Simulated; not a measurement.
## Hf2TaN2 and its competing phases

Computed with DFT PBE, scalar-relativistic, plane waves, PAW. Settings: cutoff 420 eV, Γ-centred meshes spaced at most about 0.3 Å⁻¹, and about 0.25 Å⁻¹ or finer for metals (2π included), Gaussian smearing. No spin polarisation.

Formation energies are uncorrected and refer to the elements' standard structures at the same level (N₂ as a molecule).

All energies are static (0 K, no zero-point motion). These runs have no spin–orbit coupling, which can matter for Hf and Ta.

The competitors are the elements and 15 reference phases of this chemical system (from databases or known types, among them Hf2N, Hf3N2, Hf3N4, Hf3Ta, Hf4N3, HfN, HfTa, HfTaN2), relaxed at the same level; other known phases may be missing.

The candidate was reached from: CaZn2Ge2 type (I4/mmm).

```
Hf Ta N
1.0
    -2.13310    2.13310    4.94776
     2.13310   -2.13310    4.94776
     2.13310    2.13310   -4.94776
Hf Ta N
2 1 2
Direct
  0.25000 0.75000 0.50000
  0.75000 0.25000 0.50000
  0.00000 0.00000 0.00000
  0.20548 0.20548 0.00000
  0.79452 0.79452 0.00000
```

The lowest competing mixture at this composition:

```tsv
phase	space group	source	share of atoms	ΔE_f (eV/atom)
Ta	-	element	0.2000	-0.0011
HfN	Fm-3m (No. 225)	textbook type	0.8000	-1.657
```

The lowest database cell of Ta (-0.0011) lies slightly below the reference, hence the non-zero entry.

Question: What are the hull's energy here, the candidate's formation energy and its margin?

Answer: The hull lies at -1.326 eV/atom, the weighted sum of the last column. The candidate has -0.584 eV/atom, which is 0.74 eV/atom above it. The candidate matches no cell in the subsets of the Crystallography Open Database and the Materials Project at hand. The margin is far too high for a likely synthesis.
